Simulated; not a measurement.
Ba2Mg3Al: a ladder of calculations

Cell of run 1: a measured structure from the Crystallography Open Database (COD), atoms as given.

Space group P6_3/mmc (No. 194); a = 6.2889, c = 20.6050 Å, γ = 120.00°.

| site | Wyckoff | site symmetry | x | y | z |
| --- | --- | --- | --- | --- | --- |
| Ba1 | 4e | 3m. | 0.0000 | 0.0000 | 0.4054 |
| Ba5 | 4f | 3m. | 0.3333 | 0.6667 | 0.3444 |
| Mg9 | 6h | mm2 | 0.3203 | 0.1601 | 0.2500 |
| Mg15 | 6g | .2/m. | 0.0000 | 0.5000 | 0.5000 |
| Al | 4f | 3m. | 0.3333 | 0.6667 | 0.6442 |

One atom of each set is listed.

Relaxed positions (PBE, cell held):

Ba1 (0.0000, 0.0000, 0.4001)
Ba5 (0.3333, 0.6667, 0.3463)
Mg9 (0.3459, 0.1729, 0.2500)
Mg15 (0.0000, 0.5000, 0.5000)
Al (0.3333, 0.6667, 0.6271)

All runs are DFT with the program (plane waves and PAW, scalar-relativistic unless spin–orbit coupling is named, Γ-centred meshes, Fermi–Dirac smearing where given) in this cell.

Run 1: PBE, atoms as given; 420 eV, 6×6×2 k-points, smearing 0.05 eV.
Run 2: PBE, atoms relaxed; 420 eV, 6×6×2 k-points, smearing 0.05 eV.
Run 3: r2SCAN, at the relaxed atoms; 500 eV, 6×6×2 k-points, smearing 0.05 eV.

Task: What does each run give, and what moves the gradients most?

Result: 

```csv
run,Ba1 V_zz (η),Ba5 V_zz (η),Mg9 V_zz (η),Mg15 V_zz (η),Al V_zz (η)
1,0.96 (0.00),1.44 (0.00),0.72 (0.12),0.74 (0.64),1.14 (0.00)
2,1.28 (0.00),-2.17 (0.00),-0.22 (0.71),-0.43 (0.52),1.06 (0.00)
3,1.25 (0.00),-2.22 (0.00),-0.23 (0.26),-0.45 (0.29),1.17 (0.00)
```

V_zz in 10²¹ V/m². Against run 1, the gradient tensors on these sites move by at most 3.61 in run 2 (Ba5), 3.66 in run 3 (Ba5). Taken one at a time, the positions of the atoms (as given or relaxed) move the tensors on these sites by up to 3.61 (largest principal value of the change, on Ba5), the functional (r2SCAN with its higher cutoff) by 0.11 (Al). On some sites the largest principal value moves to another axis from run to run, and the sign of V_zz can flip with it.

Without spin–orbit coupling (the program notes it for Ba) the gradients can shift by some per cent, and by up to a factor of two, as the program warns. With these PAW files V_zz is typically within 2 to 3 % of all-electron values, but misses above 10 % occur on Al. In runs 1, 2, 3 there is no gap above 0.1 eV, so the gradients can move by 10 % or more with the k-mesh. In run 1 the atoms aren't at the calculated equilibrium (largest force 0.69 eV/Å).

Cost: 3 timed runs behind this (inputs of 24 atoms) needed 22 to 58 s of wall time each, on 2 threads of AMD EPYC 9R45 (Zen 5). Launch command: `dft run input.yaml --threads 2 --pin off --max-ram 5120MiB --backend cpu --events-out ev --progress --plain --runs-dir out`. The hosts were shared with other jobs. The program was a development build.
